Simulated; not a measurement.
In plane-wave PAW r²SCAN, AlIr in the rock salt structure (Fm-3m) relaxes to a = 5.007 Å. Al has 6 nearest neighbours from 2.50 Å (octahedral). Against the elements it lies at -0.038 eV/atom, with no fitted shifts.

Electronic character: no gap, with almost no states at the Fermi level (zero-gap or semimetallic). HSE06 on the same cell gives 0.09 eV (a hybrid on a coarse mesh can open a false gap in a semimetal). Gap from r²SCAN with spin–orbit coupling: about 0.14 eV on the mesh and path.

An equation-of-state fit gives a bulk modulus of 167 GPa. The relaxed-ion elastic constants in GPa are C11 = 333, C12 = 84.3, C44 = -94.2. Bader charges are Ir -2.01, Al +2.01 e.

The start of the workflow was typed in or built on a structure type; neither database checked (COD, Materials Project) lists it. Its standing as an ambient phase is unchecked. Symmetry was held in the r²SCAN relaxation. At this level the phase is mechanically unstable. No spin polarisation was allowed. As this level gives no gap, shear constants depend on the k-mesh and smearing (Fermi–Dirac, 0.1 eV here). The references are the lowest solids computed at this level, not always the standard phases. Spin–orbit coupling is left out wherever it is not named.

Potentials: the earlier of the program's two PAW sets. The files were generated under PBE; for other functionals the program regenerates the frozen cores, and for LDA and PBEsol the local potential too.
